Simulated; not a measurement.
A run. Input:

Input:
```yaml
crystal:
  lattice:
    - [11.1809259216, 0.0, 0.0]
    - [0.0, 3.9997392795, 0.0]
    - [0.0, 0.0, 4.2641367318]
  atoms:
    - { symbol: Sn, position: [0.6184730398, 0.25, 0.3889291322] }
    - { symbol: Sn, position: [0.3815269602, 0.75, 0.6110708678] }
    - { symbol: Sn, position: [0.8815269602, 0.75, 0.8889291322] }
    - { symbol: Sn, position: [0.1184730398, 0.25, 0.1110708678] }
    - { symbol: S, position: [0.3522867698, 0.25, 0.0227959073] }
    - { symbol: S, position: [0.6477132302, 0.75, 0.9772040927] }
    - { symbol: S, position: [0.1477132302, 0.75, 0.5227959073] }
    - { symbol: S, position: [0.8522867698, 0.25, 0.4772040927] }
kpoints:
  mp_grid: { grid: [3, 7, 7] }
basis: { xc_grid: 2 }
hamiltonian:
  xc: pbe
  dispersion: d3bj
  pseudopotentials: { paw: { folder: ./paw }, kind: paw }
scf:
  occupations: { method: gaussian, width: 0.01 }
relax:
  f_tol: 0.01
  max_steps: 60
  cell: { stress_tol: 0.008 }
output: { eigenvalues: true }
```

Output (shortened):

```
Pseudopotential: Sn, paw, valence charge 14
Pseudopotential: S, paw, valence charge 6
Functional definition: PBE
Crystal: 8 atoms, lattice volume = 190.696 Å³
Basis set: ecut = 420 eV, 3735 PW (Γ), exchange–correlation on 150×54×60 points (8 copies of the dense FFT grid, shifted against one another)
Bands: 48, of which v1, the nominal top of the filled ones, is band 40 counted from 1 (39 counted from 0)
Symmetry: 8 space group operations
Space group: Pnma (ITA 62), of the structure as read, at distance tolerance 5.8e-5 Å
k-points: 32 of 147
SCF 1 converged in 8 iterations: F = -27711.735821 eV  dr2 = 2.59e-8
relax step   1: F+E_penalty+E_count = -27711.73582066 eV  Δ(F+E_penalty+E_count) = +0.000e0 eV  max|allowed force component| = 1.426e-2 eV/Å  Δτ_max = 0.0000 Å  P = -0.045 GPa  Ω = 190.696 Å³  (8 SCF iters, dr2 threshold 1.00e-7 eV, accepted)
Crystal: 8 atoms, lattice volume = 189.415 Å³
Basis set: ecut = 420 eV, 3699 PW (Γ), exchange–correlation on 150×54×60 points (8 copies of the dense FFT grid, shifted against one another)
SCF 2 converged in 6 iterations: F = -27711.733362 eV  dr2 = 2.14e-8
relax step   2: F+E_penalty+E_count = -27711.73336226 eV  Δ(F+E_penalty+E_count) = +2.458e-3 eV  max|allowed force component| = 2.910e-2 eV/Å  Δτ_max = 0.0451 Å  P = +0.202 GPa  Ω = 189.415 Å³  energy of the carried Pulay correction = +1.163e-4 eV  (6 SCF …
Crystal: 8 atoms, lattice volume = 190.189 Å³
Basis set: ecut = 420 eV, 3719 PW (Γ), exchange–correlation on 150×54×60 points (8 copies of the dense FFT grid, shifted against one another)
SCF 3 converged in 10 iterations: F = -27711.736357 eV  dr2 = 2.43e-13
relax step   3: F+E_penalty+E_count = -27711.73635695 eV  Δ(F+E_penalty+E_count) = -5.363e-4 eV  max|allowed force component| = 4.844e-3 eV/Å  Δτ_max = 0.0105 Å  P = +0.031 GPa  Ω = 190.189 Å³  energy of the carried Pulay correction = +4.591e-5 eV  (10 SCF iters, accepted)
Crystal: 8 atoms, lattice volume = 190.193 Å³
SCF 4 converged in 4 iterations: F = -27711.736369 eV  dr2 = 1.01e-9
relax step   4: F+E_penalty+E_count = -27711.73636879 eV  Δ(F+E_penalty+E_count) = -1.184e-5 eV  max|allowed force component| = 3.376e-3 eV/Å  Δτ_max = 0.0010 Å  P = +0.027 GPa  Ω = 190.193 Å³  energy of the carried Pulay correction = +4.552e-5 eV  (4 SCF …
Crystal: 8 atoms, lattice volume = 190.186 Å³
Basis set: ecut = 420 eV, 3711 PW (Γ), exchange–correlation on 150×54×60 points (8 copies of the dense FFT grid, shifted against one another)
SCF 5 converged in 4 iterations: F = -27711.736374 eV  dr2 = 1.38e-9
relax step   5: F+E_penalty+E_count = -27711.73637374 eV  Δ(F+E_penalty+E_count) = -4.951e-6 eV  max|allowed force component| = 3.720e-3 eV/Å  Δτ_max = 0.0012 Å  P = +0.025 GPa  Ω = 190.186 Å³  energy of the carried Pulay correction = +4.613e-5 eV  (4 SCF …
Crystal: 8 atoms, lattice volume = 190.220 Å³
SCF 6 converged in 5 iterations: F = -27711.736379 eV  dr2 = 3.09e-10
relax step   6: F+E_penalty+E_count = -27711.73637928 eV  Δ(F+E_penalty+E_count) = -5.538e-6 eV  max|allowed force component| = 9.779e-4 eV/Å  Δτ_max = 0.0012 Å  P = -0.002 GPa  Ω = 190.220 Å³  energy of the carried Pulay correction = +4.307e-5 eV  (5 SCF …
Crystal: 8 atoms, lattice volume = 190.220 Å³
SCF 7 converged in 6 iterations: F = -27711.736333 eV  dr2 = 3.01e-13
relax step   7: F+E_penalty+E_count = -27711.73633327 eV  Δ(F+E_penalty+E_count) = +4.601e-5 eV  max|allowed force component| = 9.706e-4 eV/Å  Δτ_max = 0.0000 Å  P = -0.002 GPa  Ω = 190.220 Å³  stress off target by 7.36e-3 GPa  SCF on the basis re-selected at …
SCF converged after 6 iterations
Stability not checked: this state was not tested for a lower state beside it, because too few of the mixer's solves of this state at the end of the SCF gave a …
Free energy (F): -27711.736333 eV
Harris-Foulkes:  -27711.736333 eV  (|F-HF|=0.00e0)
Internal energy: -27711.736333 eV  (E = F + TS)
E sigma→0 (E₀):  -27711.736333 eV
Fermi energy:    9.008328 eV
--- Per-component energies (eV) ---
  E_band       = -384.148366
  E_kinetic    = 1087.860799
  E_local      = -4873.931495  (includes V_loc(G=0)·N_el)
  E_nonlocal   = 718.946803
  E_hartree    = 2329.449722
  E_xc         = -858.840937
  E_vxc        = -650.738753  (∫ρ·V_xc dr)
  E_paw        = -19907.137687  (= ΣΔE_a)
  E_vpaw       = -1325.186349  (= ΣTr[D̂ρ^β])
  E_aug_tail   = 0.001171  (compensation charges beyond the density's cutoff)
  E_ewald      = -6205.308904
  E_disp       = -2.775805  (pairwise vdW)
  E_smearing   =  0.000000  (= −TS)
  E_closure    = 0.000000  (closes the sum)
  Σ components = -27711.736333   (vs F -27711.736333, Δ=0.00e0)
--- Forces (eV/Å), atoms counted from 1 ---
  atom   1  Sn     0.00097058     0.00000000    -0.00070044
  atom   2  Sn    -0.00097058     0.00000000     0.00070044
  atom   3  Sn    -0.00097058     0.00000000    -0.00070044
  atom   4  Sn     0.00097058     0.00000000     0.00070044
  atom   5  S     -0.00043920     0.00000000    -0.00003708
  atom   6  S      0.00043920     0.00000000     0.00003708
  atom   7  S      0.00043920     0.00000000    -0.00003708
  atom   8  S     -0.00043920     0.00000000     0.00003708
  max |Σ_I F_I| component: 0.00e0 eV/Å
--- Stress (GPa, compression-positive) ---
        0.004685       0.000000       0.000000
        0.000000      -0.004120       0.000000
        0.000000       0.000000      -0.007361
  P = ⅓ Tr σ = -0.0023 GPa (-0.023 kbar)
--- Band table (eV; the first three rows and the last of 32) ---
  k-point 0: bands = ["-12.7644", "-12.7460", "-12.7436", "-12.7369", "-12.7307", "-12.7258", "-12.7255", "-12.7232", "-12.7224", "-12.7204", "-12.7169", "-12.7122", "-12.7036", "-12.6969", "-12.6785", "-12.6754", "-12.6649", "-12.6633", "-12.6539", …
  k-point 1: bands = ["-12.7627", "-12.7447", "-12.7438", "-12.7361", "-12.7324", "-12.7289", "-12.7239", "-12.7235", "-12.7201", "-12.7180", "-12.7167", "-12.7123", "-12.7023", "-12.6970", "-12.6792", "-12.6741", "-12.6662", "-12.6641", "-12.6532", …
  k-point 2: bands = ["-12.7584", "-12.7450", "-12.7418", "-12.7357", "-12.7351", "-12.7335", "-12.7252", "-12.7216", "-12.7203", "-12.7134", "-12.7131", "-12.7092", "-12.7009", "-12.6968", "-12.6791", "-12.6716", "-12.6693", "-12.6656", "-12.6514", …
  k-point 31: bands = ["-12.7621", "-12.7614", "-12.7564", "-12.7558", "-12.7282", "-12.7274", "-12.7215", "-12.7211", "-12.7116", "-12.7109", "-12.7067", "-12.7057", "-12.6867", "-12.6863", "-12.6798", "-12.6795", "-12.6585", "-12.6579", "-12.6510", …
--- Relaxed structure (6 steps of the walk, 5 accepted, 1 SCFs on fresh bases) ---
  F+E_penalty+E_count = -27711.73633327 eV   max|allowed force component| = 9.706e-4 eV/Å   (the final SCF, on the basis selected at the relaxed cell)
  cell:  # Å, volume = 190.2201 Å³
    - [11.15932053981393, 0.0, 0.0]
    - [0.0, 3.999631583919432, 0.0]
    - [0.0, 0.0, 4.261855659852948]
  atoms:
    - { symbol: Sn, position: [0.618482965276695, 0.25, 0.3880444835265457] }
    - { symbol: Sn, position: [0.381517034723305, 0.7500000000000001, 0.6119555164734544] }
    - { symbol: Sn, position: [0.8815170347233053, 0.7500000000000001, 0.8880444835265459] }
    - { symbol: Sn, position: [0.1184829652766949, 0.25, 0.11195551647345439] }
    - { symbol: S, position: [0.35290192747181, 0.25, 0.024861970611327083] }
    - { symbol: S, position: [0.64709807252819, 0.7500000000000001, 0.9751380293886728] }
    - { symbol: S, position: [0.14709807252819, 0.7500000000000001, 0.5248619706113271] }
    - { symbol: S, position: [0.8529019274718096, 0.25, 0.475138029388673] }
```

Cost: around 60 core-seconds (rough) on shared cores.

The PBE+D3(BJ) relaxation kept the symmetry of its start. Scalar-relativistic: spin–orbit coupling is off unless named, which matters more the heavier the elements.

Potentials: the earlier of the program's two PAW sets.

The program is a plane-wave DFT code.
